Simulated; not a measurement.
The relaxed structure here is a generated cell of Hf: the first start was made by placing the elements on the sites of a structure type, and the end was not matched to a known phase here, so it may be hypothetical. Known forms of Hf include space group No. 194.

One stationary structure of Hf. Space group P6/mmm (No. 191). Level of theory: r2SCAN (plane waves to 500 eV, PAW, scalar-relativistic).

Space group P6/mmm (No. 191); a = b = 5.1368 Å, c = 2.7190 Å, α = β = 90.00°, γ = 120.00°

| atom | site | symmetry | x | y | z |
|---|---|---|---|---|---|
| Hf | 2c | -6m2 | 0.3333 | 0.6667 | 0.0000 |

```yaml
volume_per_atom: 31.07 Å³
density: 9.54 g/cm³
band_gap: no gap (metallic)
Density of states at the Fermi level: about 1.7 states/eV/atom (0.05 eV Fermi–Dirac broadening, 11×11×17 k-mesh)
shortest_distances: Hf–Hf 2.72 Å
k-mesh: 11×11×17
```

Band energies at high-symmetry points (eV from the Fermi level; labels of this space group; no spin-orbit coupling), from −5 eV up to 2.3 eV:

| point | energies |
|---|---|
| Γ | -1.55 -1.46 0.14 0.14 0.16 0.16 |
| M | -4.39 -3.13 -1.37 -0.82 -0.44 -0.39 1.84 |
| K | -3.74 -3.74 -1.69 -0.60 -0.60 0.15 2.10 2.10 |
| A | -1.76 -1.76 -1.39 1.16 1.16 1.21 |
| L | -2.19 -1.93 -0.30 0.14 0.55 1.29 2.07 |
| H | -2.52 -1.06 -1.06 0.48 0.65 0.65 |

No spin polarisation in the result.

The run could not lose the symmetry of its start, so the end can be a saddle point.
